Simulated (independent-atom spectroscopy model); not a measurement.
## Microprobe k-ratios of MnIn₂Se₄

Material: MnIn₂Se₄, density 4.838 g/cm³ (from a DFT-relaxed cell). Simulated microprobe data: single-scattering Monte Carlo (8000 tracks, Dirac elastic cross sections, Joy-Luo stopping), k-ratios against notional pure-element standards, absorption on the way out, no fluorescence or Coster-Kronig feeding. H to Be give no line.

Input settings:

```yaml
task: "epma"
elements: ["Mn", "In", "Se"]
counts: [1, 2, 4]
density: 4.838   # g/cm^3
beam_energy: 10.0   # keV
take_off_angle: 52.5   # deg
```

Beam 10 keV at normal incidence, take-off angle 52.5°.

```
 line  mass share (%)  k-ratio  k / mass fraction  escaping fraction  mean depth (nm)
Mn Kα             9.2    0.102               1.11               0.98              110
In Lα            38.2    0.359               0.94               0.94              160
Se Lα            52.6    0.464               0.88               0.78              190
```

Run: 0.47 s of CPU time on 1 thread of Intel(R) Xeon(R) Processor @ 2.60GHz (shared host), peak memory 0.87 GiB. The time includes the standards where they had not yet been cached.
